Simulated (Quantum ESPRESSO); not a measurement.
# RbAsF6 (R-3) under strain

```
RbAsF6
1.0
    3.71746     2.14628     2.47588
   -3.71746     2.14628     2.47588
    0.00000    -4.29255     2.47588
Rb As F
1 1 6
Cartesian
  0.00000   0.00000   3.71382
  0.00000   0.00000   0.00000
 -2.35906  -1.73803   3.93427
  2.35906   1.73803   3.49337
  2.68471  -1.17399   3.93427
 -2.68471   1.17399   3.49337
 -0.32565   2.91203   3.93427
  0.32565  -2.91203   3.49337
```
Geometry: a computed entry of the Materials Project; it was not checked against measured cells. It is RbAsF6 in R-3; whether this form has been observed was not checked. Stability against distortions was not tested. Forces on the atoms reach 0.40 eV/Å at this level.

Isotropic strain: all lattice vectors are scaled together, so the volume changes by about three times as much; fractional positions kept.

Method: field gradients by the PAW reconstruction of the field gradient on a scalar-relativistic PBE ground state (a modified build of Quantum ESPRESSO, JTH datasets), 22.5 Ha, k-mesh 5×5×5 through Γ. Values are those of the named site's first atom. Cores are frozen. Against all-electron runs on small test molecules, this scheme's |Vzz| missed by −8 % on As, −6 to +4 % (−29 % in KF) on F. Rb had no test against all-electron runs.

```json
[
 {"lattice scale factor": "0.98", "Vzz Rb (a.u.)": "0.131", "Vzz As (a.u.)": "-0.041", "Vzz F (a.u.)": "1.932"},
 {"lattice scale factor": "1", "Vzz Rb (a.u.)": "0.105", "Vzz As (a.u.)": "-0.038", "Vzz F (a.u.)": "2.042"},
 {"lattice scale factor": "1.02", "Vzz Rb (a.u.)": "0.084", "Vzz As (a.u.)": "-0.035", "Vzz F (a.u.)": "2.148"}
]
```
